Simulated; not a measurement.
Li:
Space group Fm-3m (No. 225); a = b = c = 4.3228 Å, α = β = γ = 90.00°

```tsv
atom	site	symmetry	x	y	z
Li	4a	m-3m	0.0000	0.0000	0.0000
```
(The calculation used a cell of 1 atom; values per cell refer to that cell.)

Relaxed with PBE.

**Question.** Which orbitals make up the states near the Fermi level in plane-wave PAW PBE?

**Answer.** Within 0.5 eV of the Fermi level: Li 2s 64 %, outside the projected shells 36 %. Projections are on Löwdin-orthogonalised atomic valence shells; empty p or d shells of many metals are not among them.

**Question.** Tabulate the density of states.

**Answer.** States/eV per cell of 1 atom, in 0.25 eV bins, energy from the Fermi level.

```csv
E (eV),total,Li 2s,Li 1s
-3.70,0.00,0.00,0.00
-3.45,0.06,0.06,0.00
-3.20,0.13,0.12,0.01
-2.95,0.17,0.16,0.01
-2.70,0.20,0.19,0.01
-2.45,0.22,0.21,0.01
-2.20,0.25,0.24,0.01
-1.95,0.27,0.26,0.00
-1.70,0.29,0.28,0.00
-1.45,0.31,0.30,0.00
-1.20,0.33,0.31,0.00
-0.95,0.35,0.32,0.00
-0.70,0.38,0.33,0.00
-0.45,0.41,0.33,0.00
-0.20,0.45,0.33,0.00
0.05,0.52,0.31,0.00
0.30,0.50,0.27,0.00
0.55,0.46,0.23,0.00
0.80,0.44,0.19,0.00
1.05,0.41,0.16,0.00
1.30,0.39,0.12,0.00
1.55,0.39,0.09,0.00
1.80,0.35,0.06,0.00
2.05,0.28,0.03,0.00
2.30,0.22,0.02,0.00
2.55,0.13,0.01,0.00
2.80,0.06,0.00,0.00
3.05,0.30,0.18,0.00
3.30,0.78,0.38,0.01
3.55,0.64,0.20,0.00
3.80,0.51,0.11,0.00
4.05,0.46,0.07,0.00
4.30,0.44,0.06,0.00
4.55,0.46,0.06,0.00
4.80,0.46,0.07,0.00
```

The workflow started from a Materials Project entry (that database holds measured and hypothetical structures alike); the Crystallography Open Database files this formula in space group No. 225, but the cells were not matched. It is not the phase usual at ambient conditions (space group No. 229). The PBE relaxation kept the symmetry of its start; its stability against distortions is not shown here.

Potentials: the later of the program's two PAW sets.
